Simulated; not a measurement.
Consider the following.

Bi$_{2}$Te$_{3}$:
```cif
data_Bi2Te3
_chemical_formula_sum 'Bi2 Te3'
_space_group_name_H-M_alt 'P 1'
_space_group_IT_number 1
_cell_length_a 10.83632
_cell_length_b 10.83632
_cell_length_c 10.83632
_cell_angle_alpha 23.436
_cell_angle_beta 23.436
_cell_angle_gamma 23.436
loop_
_space_group_symop_operation_xyz
  'x, y, z'
loop_
_atom_site_label
_atom_site_type_symbol
_atom_site_fract_x
_atom_site_fract_y
_atom_site_fract_z
_atom_site_occupancy
Bi1 Bi 0.60200 0.60200 0.60200 1
Bi2 Bi 0.39800 0.39800 0.39800 1
Te1 Te 0.78545 0.78545 0.78545 1
Te2 Te 0.21455 0.21455 0.21455 1
Te3 Te 0.00000 0.00000 0.00000 1
```

This is the r²SCAN+D4-relaxed structure.

Q: All from r²SCAN+D4 (plane waves, PAW), unless another level is named. Give the Bader charges.

A: Bi +0.78, Te -0.68 to -0.44 e.

Space group R-3m. The cell was relaxed with r²SCAN+D4 under the symmetry of its start. Spin–orbit coupling is left out wherever it is not named.

Potentials: the earlier of the program's two PAW sets. The files were generated under PBE; for other functionals the program regenerates the frozen cores, and for LDA and PBEsol the local potential too.
